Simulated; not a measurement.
How far is this Fe3Pt2 from the hull?

Theory: DFT PBE, scalar-relativistic, plane waves, PAW. All cells share a 420 eV cutoff and Γ-centred k meshes spaced at most about 0.3 Å⁻¹ (about 0.25 or finer for metals, 2π included). Spin is collinear.

Formation energies are uncorrected and refer to the elements' standard structures at the same level.

Temperature and zero-point effects are left out. These runs have no spin–orbit coupling, which can matter for Pt. The magnetic state reached may not be the lowest.

The competitors are the elements and 4 reference phases of this chemical system (from databases or known types: Fe2Pt, Fe3Pt, FePt, FePt3), relaxed at the same level; other known phases may be missing.

The candidate was reached from: Fe and Pt ordered on bcc sites.

```
Fe Pt
1.0
     2.13945    1.23521    4.35780
    -2.13945    1.23521    4.35780
     0.00000   -2.47043    4.35780
Fe Pt
3 2
Cartesian
  0.0000 0.0000 0.0000
  0.0000 0.0000 5.3095
  0.0000 0.0000 7.7638
  0.0000 0.0000 10.2883
  0.0000 0.0000 2.7851
```

The lowest competing mixture at this composition:

```csv
phase,space group,source,share of atoms,ΔE_f (eV/atom)
Fe,-,element,0.2000,-0.0018
FePt,P4/mmm (No. 123),COD,0.8000,-0.229
```

The lowest database cell of Fe (-0.0018) lies slightly below the reference, hence the non-zero entry.

Question: What are the hull's energy here, the candidate's formation energy and its margin?

Answer: The hull lies at -0.184 eV/atom, the weighted sum of the last column. The candidate has -0.102 eV/atom, which is 82 meV/atom above it. The candidate matches no cell in the subsets of the Crystallography Open Database and the Materials Project at hand. It is metastable at best. Checks: no imaginary mode at Γ (other wave vectors untested). It carries parallel moments up to 2.9 μB.
